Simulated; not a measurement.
Here is the system:

ZrIr:
```cif
data_Ir4Zr4
_chemical_formula_sum 'Ir4 Zr4'
_space_group_name_H-M_alt 'Fm-3m'
_space_group_IT_number 225
_space_group_name_Hall '-F 4 2 3'
_cell_length_a 5.36281
_cell_length_b 5.36281
_cell_length_c 5.36281
_cell_angle_alpha 90.000
_cell_angle_beta 90.000
_cell_angle_gamma 90.000
loop_
_atom_site_label
_atom_site_type_symbol
_atom_site_symmetry_multiplicity
_atom_site_Wyckoff_symbol
_atom_site_fract_x
_atom_site_fract_y
_atom_site_fract_z
_atom_site_occupancy
Ir1 Ir 4 a 0.00000 0.00000 0.00000 1
Zr1 Zr 4 b 0.50000 0.50000 0.50000 1
```
(The calculation used a cell of 2 atoms; values per cell refer to that cell.)

This is the PBEsol-relaxed structure.

Q: All from PBEsol in a plane-wave PAW code, unless another level is named. Predict the bulk modulus (Birch–Murnaghan fit).

A: 170 GPa.

Q: Predict the highest zone-centre frequency.

A: 158 cm⁻¹.

The start of the workflow was typed in or built on a structure type; neither database checked (COD, Materials Project) lists it. COD files the formula under space group No. 221, so this cell is another polymorph or a model. Whether it is the stable phase at ambient conditions was not checked. The PBEsol relaxation kept the symmetry of its start; of distortions, only those at the zone centre were tested. No spin polarisation was allowed. As this level gives no gap, phonon frequencies hold no LO–TO term and depend on the k-mesh and smearing (Fermi–Dirac, 0.1 eV here). Scalar-relativistic: spin–orbit coupling is off unless named, which matters more the heavier the elements.

Potentials: the earlier of the program's two PAW sets. The files were generated under PBE; for other functionals the program regenerates the frozen cores, and for LDA and PBEsol the local potential too.
